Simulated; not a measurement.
## Y3Th: a workflow

Method: PBEsol, scalar-relativistic; no spin polarisation; PAW, 420 eV, Γ-centred 10×10×10 mesh, 0.05 eV Gaussian smearing; PAW files: the program's generated set soft_2.

The chain of runs began from a structure of the Materials Project database, expanded in volume; all values here are this work's own. Such entries can be computed or ordered models and not known phases.

Starting cell:

```
Th Y
1.0
    -2.63811    2.63811    5.12324
     2.63811   -2.63811    5.12324
     2.63811    2.63811   -5.12324
Th Y
1 3
Cartesian
  0.0000 0.0000 0.0000
  0.0000 2.6381 2.5616
  2.6381 0.0000 2.5616
  0.0000 0.0000 5.1232
```

The runs in order:

```tsv
run	level	k-mesh	kind	V (Å³/atom)	P (GPa)	E − E(final) (meV/atom)	gap on the mesh (eV)
1	PBEsol	6×6×6	fixed cell	35.66	-5.3	–	metal
2	PBEsol	6×6×6	shape and atoms relaxed, volume fixed	35.66	-5.3	–	metal
3	PBEsol	6×6×6	shape and atoms relaxed, volume fixed	34.39	-4.2	–	metal
4	PBEsol	6×6×6	shape and atoms relaxed, volume fixed	32.67	-2.5	–	metal
5	PBEsol	6×6×6	shape and atoms relaxed, volume fixed	31.20	-0.6	–	metal
6	PBEsol	10×10×10	shape and atoms relaxed, volume fixed	31.20	-0.5	0.0	metal
```

At this volume the pressure is -0.52 GPa; it isn't quite the equilibrium of this level of theory.

The final structure (symmetry read at 0.01 Å). Symmetry: I4/mmm, No. 139, tetragonal system. Conventional cell: a = 5.047 Å, b = 5.047 Å, c = 9.800 Å, α = 90.00°, β = 90.00°, γ = 90.00°. Around Th (site symmetry 4/mmm) lie 12 Y at 3.52 to 3.57 Å. Around Y (site symmetry -4m2) lie 4 Th at 3.52 Å and 8 Y at 3.52 to 3.57 Å. Y (site symmetry 4/mmm) is surrounded by 8 Y at 3.52 Å and 4 Th at 3.57 Å. (Shells end 15 % past the nearest neighbour.)

- At the final geometry the gap, band path included, is zero (metallic).
- The runs in the table took roughly 3 core-minutes.

**What lies behind the numbers.**

With 45 valence electrons in the calculation's cell and no magnetic order, the bands, two electrons each, can't all be full or empty: band theory demands a metal. (Only strong correlation, outside this picture, could make a Mott insulator of it.)

For elements this heavy, spin–orbit coupling would shift levels and gaps; it isn't included here.
